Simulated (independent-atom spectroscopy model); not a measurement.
Simulated characterisation of Ba₃In₂Cl₂O₅

Density 5.885 g/cm³ (from a cell in the Crystallography Open Database); formula mass 793 g/mol; mass fractions Ba 52.0 %, In 29.0 %, Cl 8.9 %, O 10.1 %.

**X-ray optical constants.** Computed refractive index n = 1 − δ + iβ (Henke tables, independent atoms, no near-edge structure). The attenuation length counts photoabsorption alone, and no critical angle is given where β exceeds 0.3 δ.

```tsv
hν (eV)	δ	β	attenuation length (μm)	critical angle (°)
143	3.177e-02	7.712e-03	0.0895	14.4
277	5.772e-03	2.265e-03	0.157	–
295	5.196e-03	2.040e-03	0.164	–
329	4.302e-03	1.665e-03	0.180	–
676.8	1.130e-03	6.747e-04	0.216	–
1740	3.114e-04	8.399e-05	0.675	1.43
2293.2	1.823e-04	3.345e-05	1.29	1.09
5414.7	3.189e-05	5.713e-06	3.19	0.458
10200	1.011e-05	7.692e-07	12.6	0.258
22162.9	2.109e-06	4.150e-08	107	0.118
```

The total electron density is 1.52 per Å³.

**Electron mean free paths.** Computed with TPP-2M (inelastic) and free-atom Dirac partial waves (elastic, transport); the effective attenuation length for overlayers is L = λ(1 − 0.738 ω) with albedo ω = λ/(λ + λ_tr). The TPP-2M gap parameter is set to 0, which shortens the paths if the solid is an insulator. Both formulas are extrapolated above 2 keV.

TPP-2M valence count per formula unit: 56; free-electron plasmon energy 18.6 eV.

```
energy (eV)  inelastic λ (nm)  elastic (nm)  transport (nm)  albedo  attenuation length (nm)
        300             0.868         0.521            1.85   0.319                    0.664
        500              1.22         0.672            2.90   0.296                    0.952
        700              1.55         0.804            4.09   0.275                     1.24
       1200              2.32          1.09            7.67   0.232                     1.92
       1400              2.62          1.19            9.27   0.220                     2.19
       2490              4.13          1.68            19.8   0.173                     3.61
       3700              5.71          2.15            34.5   0.142                     5.11
      10000              13.1          4.13             150   0.080                     12.3
```

**Photoelectron survey.** Peak areas are calculated for a homogeneous solid (computed cross sections, dipole angular factors, TPP-2M paths, tabulated binding energies of the elements, no chemical shifts). The TPP-2M gap parameter is set to 0, which shortens the paths if the solid is an insulator. Listed are full shells bound by more than 14 eV, with kinetic energy above 150 eV and area above 1 % of the strongest (a doublet is listed only if both partners pass the cuts on binding and kinetic energy, and then whole if its stronger partner passes 1 %); Auger lines and the 2s levels of N, O and F are left out, and shallow levels are bands in real solids.

Conditions: photon energy 1486.7 eV, 54.7° between source and analyser.

```tsv
binding energy (eV)	assignment	relative intensity
14.8	Ba 5p3/2	2.7
16.9	In 4d5/2	6.1
17.0	Ba 5p1/2	1.4
17.7	In 4d3/2	4.3
30.3	Ba 5s	1.4
73.5	In 4p	10.8
89.9	Ba 4d5/2	22.7
92.6	Ba 4d3/2	15.8
122.9	In 4s	3.2
178.6	Ba 4p3/2	17.0
192.0	Ba 4p1/2	8.3
200.0	Cl 2p3/2	6.2
202.0	Cl 2p1/2	3.2
253.5	Ba 4s	6.8
270.0	Cl 2s	6.7
443.9	In 3d5/2	46.0
451.4	In 3d3/2	31.6
532.0	O 1s	23.9
665.3	In 3p3/2	26.6
703.2	In 3p1/2	12.6
780.5	Ba 3d5/2	100.0
795.7	Ba 3d3/2	68.1
827.2	In 3s	8.1
1063.0	Ba 3p3/2	32.9
1137.0	Ba 3p1/2	13.3
1293.0	Ba 3s	6.7
```
